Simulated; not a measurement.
**RaCu3 (BiF3-type structure)**

Computed with an electronic-structure code (plane waves, PAW, 600 eV cutoff): LDA, scalar-relativistic, no spin polarisation, Γ-centred 8×8×8 mesh, 0.05 eV Gaussian smearing; PAW files: the program's generated set soft_2.

```
Ra Cu
1.0
     0.00000    3.47037    3.47037
     3.47037    0.00000    3.47037
     3.47037    3.47037    0.00000
Ra Cu
1 3
Direct
  0.00000 0.00000 0.00000
  0.50000 0.50000 0.50000
  0.25000 0.25000 0.25000
  0.75000 0.75000 0.75000
```

The cell came from substitution into a structure type; no database entry of this phase was matched, which doesn't show that none exists.

At this volume the pressure is -0.56 GPa; it isn't quite the equilibrium of this level of theory.

The cell has space group Fm-3m (read at 0.01 Å). In it the stress is -0.56, -0.56, -0.56, 0.00, 0.00, 0.00 GPa and the largest force component 0.000 eV/Å. Each change below starts from this cell, without further relaxation. Stress is in GPa, positive in compression, in the order xx, yy, zz, yz, xz, xy; energies are counted from the cell above and are free energies with the smearing's entropy, which match forces and stress in a metal.

Question: One atom was moved along a Cartesian axis, and these forces appeared. Which atom, and about how far?
```
atom  Fx (eV/Å)     Fy      Fz
 Ra1      0.000  0.000  -0.279
 Cu2      0.000  0.000   0.060
 Cu3      0.000  0.000   0.110
 Cu4      0.000  0.000   0.110
```

Answer: Atom 1 (Ra) is moved by 0.05 Å along z; the energy changes by 7.0 meV per cell.

Question: What stress follows from an engineering strain of 1 % in xx, atoms carried along?

Answer: -0.98, -1.05, -1.05, 0.00, 0.00, 0.00 GPa; the energy changes by 4.0 meV per cell.
The stress across the strain changes more than along it (C12 over C11 with clamped atoms), which a stable cubic crystal can't show: the cell is unstable or the mesh too coarse.
The change of the stress over the strain gives a clamped-atom stiffness of about 42 GPa for this component, a secant value that lies under the elastic constant in tension and over it in compression, by several per cent for each per cent of strain.
In a harmonic crystal the energy would rise by V(½Cε² − σ₀ε), with σ₀ the stress of the unstrained cell, = 4.0 meV, which matches.

Scalar-relativistic only: spin–orbit splittings of the heavy atoms' levels are missing.

Timing: 3 timed runs behind this (LDA single point; inputs of 4 atoms) took 15 to 24 s of wall time each, on 4 threads (processor not recorded). The program was a development build.
